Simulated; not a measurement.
The relaxed structure here is a generated cell of Pb: the first start was made by placing the elements on the sites of a structure type, and the end was not matched to a known phase here, so it may be hypothetical. Known forms of Pb include space group No. 225.

One stationary structure of Pb. Space group Pm-3m (No. 221), simple cubic type. Calculation: r2SCAN (plane waves to 500 eV, PAW, scalar-relativistic).

```cif
data_Pb
_chemical_formula_sum 'Pb1'
_space_group_name_H-M_alt 'Pm-3m'
_space_group_IT_number 221
_space_group_name_Hall '-P 4 2 3'
_cell_length_a 3.21327
_cell_length_b 3.21327
_cell_length_c 3.21327
_cell_angle_alpha 90.000
_cell_angle_beta 90.000
_cell_angle_gamma 90.000
loop_
_atom_site_label
_atom_site_type_symbol
_atom_site_symmetry_multiplicity
_atom_site_Wyckoff_symbol
_atom_site_fract_x
_atom_site_fract_y
_atom_site_fract_z
_atom_site_occupancy
Pb1 Pb 1 a 0.00000 0.00000 0.00000 1
```

```yaml
volume_per_atom: 33.18 Å³
band_gap: zero (metallic)
Density of states at the Fermi level: about 0.56 states/eV/atom (0.05 eV Fermi–Dirac broadening, 14×14×14 k-mesh)
shortest_distances: Pb–Pb 3.21 Å
k-mesh: 14×14×14
```

No spin polarisation in the result.

The run could not lose the symmetry of its start: the end is stationary, and may be a saddle point rather than a minimum.
